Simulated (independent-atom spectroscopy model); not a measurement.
## X-ray reflectivity of C / Cu / Nb / SiO₂

Simulated: specular X-ray reflectivity by Parratt recursion with Névot-Croce roughness and Henke factors; no beam divergence or background; θ is the grazing angle of incidence, not 2θ. Photon energy 8047.8 eV; layers from the top.

```
layer  density (g/cm³)  thickness (nm)  roughness of its top (nm)
    C             2.08            11.9                       0.22
   Cu             7.79            2.39                       0.44
   Nb             8.33            3.25                       0.21
 SiO₂              2.2       substrate                       0.11
```

(θ (°), log₁₀ R): (0.100, 0.00), (0.150, 0.00), (0.200, -0.01), (0.250, -0.07), (0.300, -0.30), (0.350, -0.55), (0.400, -0.59), (0.450, -0.70), (0.500, -0.94), (0.550, -1.30), (0.600, -1.59), (0.650, -1.70), (0.700, -1.85), (0.750, -2.20), (0.800, -2.94), (0.850, -4.22), (0.900, -3.25), (0.950, -3.23), (1.000, -3.58), (1.050, -3.33), (1.100, -2.94), (1.150, -2.82), (1.200, -2.91), (1.250, -3.18), (1.300, -3.48), (1.350, -3.47), (1.400, -3.41), (1.450, -3.55), (1.500, -4.04), (1.550, -5.78), (1.600, -4.46), (1.650, -4.12), (1.700, -4.24), (1.750, -4.48), (1.800, -4.16), (1.850, -3.84), (1.900, -3.74), (1.950, -3.84), (2.000, -4.09), (2.050, -4.26), (2.100, -4.16), (2.150, -4.10), (2.200, -4.22), (2.250, -4.61), (2.300, -5.23), (2.350, -4.98), (2.400, -4.74), (2.450, -4.86), (2.500, -5.30), (2.550, -5.25), (2.600, -4.80), (2.650, -4.64), (2.700, -4.74), (2.750, -5.03), (2.800, -5.16), (2.850, -4.94), (2.900, -4.83), (2.950, -4.95), (3.000, -5.31), (3.050, -5.55)

The reflectivity stays below one half from 0.3° on. Away from its ends the grid shows 9 minima deeper than 0.02 in log₁₀ R, and log₁₀ R is -5.5 at 3.05°.
